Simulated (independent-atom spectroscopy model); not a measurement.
Model calculation of the angle-resolved photoelectron peak ratio of a uniform film on a substrate, with effective attenuation lengths from TPP-2M inelastic mean free paths (nominal band gaps) corrected for elastic scattering by the single-scattering albedo, Dirac-Hartree-Slater cross sections, magic-angle geometry in the dipole approximation. Angles are from the surface normal. Film Rh (11.05 g/cm³) on InP (4.81 g/cm³), photon energy 1486.7 eV, peaks Rh 3d5/2 (film) and In 3d5/2 (substrate).

Attenuation lengths: 1.29 nm for the film peak in the film, 1.16 nm for the substrate peak in the film and 1.98 nm in the substrate.

Q: The model is R = R∞·[1 − exp(−d/(L_f cos θ))]/exp(−d/(L_s cos θ)), with L_f and L_s the lengths of the film and substrate peaks in the film, and R∞ = 1.331 the ratio of the two bulk signals. How thick is the film?

```
emission angle (°)  film/substrate ratio
                 0                  11.9
                10                  12.4
                20                  14.0
                30                  17.7
                40                  25.8
                45                  33.7
                50                  47.4
                55                  74.2
```

A: d = 2.7 nm. At normal emission 1 − exp(−d/L_f) = 0.877 and exp(−d/L_s) = 0.0981, which gives R ≈ 11.9.
